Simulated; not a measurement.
# Bi2Se3 under strain: Field gradients at the nuclei

The cell is an entry of the Crystallography Open Database (COD), relaxed with PBE at fixed cell and then changed (z compressed by 2 %, ions relaxed).

```yaml
crystal:
  lattice:
    - [1.96496, 1.13447, 8.95981]
    - [-1.96496, 1.13447, 8.95981]
    - [0.00000, -2.26894, 8.95981]
  atoms:
    - { symbol: Bi, position: [0.59703, 0.59703, 0.59703] }
    - { symbol: Bi, position: [0.40297, 0.40297, 0.40297] }
    - { symbol: Se, position: [0.79635, 0.79635, 0.79635] }
    - { symbol: Se, position: [0.20365, 0.20365, 0.20365] }
    - { symbol: Se, position: [0.00000, 0.00000, 0.00000] }
```

Sites (sets of like atoms) are named by element and the number of their first atom in this list.

All values are calculated (DFT, PBE, plane waves and PAW, scalar-relativistic, 420 eV cutoff, Γ-centred 14×14×14 k-points, Fermi–Dirac smearing 0.05 eV), not measured.

Conventions: |V_zz| ≥ |V_yy| ≥ |V_xx|, η = (V_xx − V_yy)/V_zz, C_Q = eQV_zz/h. ν_Q = 3|C_Q|/[2I(2I − 1)].

²⁰⁹Bi: I = 9/2, Q = -516.0 mb. Q values from Pyykkö, Mol. Phys. 116, 1328 (2018).

**Question.** Give the quadrupolar parameters of the distinct sites.

**Answer.** 

| site | atoms (order as listed) | first shell | C_Q (MHz) | η | ν_Q (MHz) |
| --- | --- | --- | --- | --- | --- |
| Bi | 1, 2 | 6 Se at 2.78–2.94 Å | -26.8 | 0.00 | 1.11 |

An axis of threefold or higher order runs through Bi, so V_zz lies along it and η is zero.

Se has no stable isotope with a ground-state quadrupole moment in the table, so these sites are left out.

The run finds no gap above 0.1 eV (a metal, or nearly one), so the gradients can move by 10 % or more with the k-mesh. Spin–orbit coupling is left out, which by the program's warning shifts gradients at and beside heavy atoms such as Bi by some per cent, and by up to a factor of two. Newer work puts Q(²⁰⁹Bi) near −420 mb, which would lower these couplings by about a fifth. Semilocal functionals make gaps too small and can close them, so the real compound need not be a metal. At this changed cell the PBE pressure is 14 GPa.

The relaxation (3 steps) took 2.1 min of wall time (2.1 min of CPU time) and 1.5 GiB at its peak, on 1 thread of Intel Xeon 6975P-C (Granite Rapids) (x86_64; 16 cores open to the job, memory cap 3.0 GiB, no GPU), a shared host with a load of 0.4 a core.
